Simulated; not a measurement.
## Cd3Te2S and its competing phases

Method: DFT PBE, scalar-relativistic, plane waves, PAW. Settings: cutoff 420 eV, Γ-centred meshes spaced at most about 0.3 Å⁻¹, and about 0.25 Å⁻¹ or finer for metals (2π included), Gaussian smearing. No spin polarisation.

Energies over the elements count from the elements' standard structures at the same level, with no fitted energy shifts.

These are static total energies at zero pressure. No dispersion correction is applied, so the spacing and binding between layers, chains or molecules are poorly described (Cd3Te2S P-4m2). These runs have no spin–orbit coupling, which can matter for Te. The reference forms of S and Te are held partly by dispersion forces, which this level lacks.

The competitors are the elements and 6 reference phases of this chemical system (from databases or known types: Cd2S, Cd2TeS, CdS, CdS2, CdTe, CdTe2), relaxed at the same level; other known phases may be missing.

The candidate was reached from: Mn3CoAs2 type (P-4m2).

```cif
data_structure
_symmetry_space_group_name_H-M 'P-4m2'
_symmetry_Int_Tables_number 115
_cell_length_a 3.9674
_cell_length_b 3.9674
_cell_length_c 11.4603
_cell_angle_alpha 90.000
_cell_angle_beta 90.000
_cell_angle_gamma 90.000
_cell_volume 180.39
loop_
_atom_site_label
_atom_site_type_symbol
_atom_site_symmetry_multiplicity
_atom_site_Wyckoff_symbol
_atom_site_fract_x
_atom_site_fract_y
_atom_site_fract_z
_atom_site_occupancy
Cd1 Cd 1 a 0.00000 0.00000 0.00000 1
Cd2 Cd 2 g 0.50000 0.00000 0.59046 1
Te1 Te 2 g 0.50000 0.00000 0.32931 1
S1 S 1 b 0.50000 0.50000 0.00000 1
```

Task: Where does it stand against these competitors?

Result: Not stable. Its formation energy is -0.158 eV/atom. The lowest competing mixture at this composition is this:

```csv
phase,space group,source,share of atoms,ΔE_f (eV/atom)
CdS,P6_3mc (No. 186),COD,0.3333,-0.660
CdTe,F-43m (No. 216),COD,0.6667,-0.464
```

The mixture lies at -0.529 eV/atom, and the candidate lies 0.37 eV/atom above it. The candidate matches no cell in the subsets of the Crystallography Open Database and the Materials Project at hand. The margin is far too high for a likely synthesis.
